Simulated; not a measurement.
A distorted cell of KNbO3 (cubic perovskite):

```
CELL_PARAMETERS angstrom
      3.99620     0.00000     0.00000
      0.00000     3.99620     0.00000
      0.00000     0.00000     3.99620
ATOMIC_POSITIONS crystal
  K  0.00000 0.00000 0.00000
  Nb 0.50000 0.50000 0.50000
  O  0.00708 0.50708 0.50000
  O  0.50000 0.50000 0.00000
  O  0.50000 0.00000 0.50000
```

The numbers are results of r2SCAN (plane waves to 500 eV, PAW, scalar-relativistic), not measurements. k mesh 7×7×7 (Γ-centred), Fermi-Dirac smearing 0.05 eV. The energy includes the smearing's −TS. Compression counts positive. KNbO3 is run without spin polarisation. KNbO3 was relaxed with its symmetry unable to fall. This is a high-temperature form of KNbO3.

Problem. Predict the force on every atom, in eV/Å.

Solution. 
| atom | Fx | Fy | Fz |
|---|---|---|---|
| K1 | 0.022 | 0.015 | 0.000 |
| Nb2 | -0.132 | -0.015 | 0.000 |
| O3 | -0.199 | -0.133 | 0.000 |
| O4 | 0.154 | -0.021 | 0.000 |
| O5 | 0.154 | 0.155 | 0.000 |

Problem. In it atom 3 sits (0.028, 0.028, 0.000) Å away from its relaxed site. What is its energy relative to the relaxed cell?

Solution. 4.7 meV/cell.

(A displaced cell: forces are minus the slopes of the energy, force constants its curvatures, and phonons follow from these.)
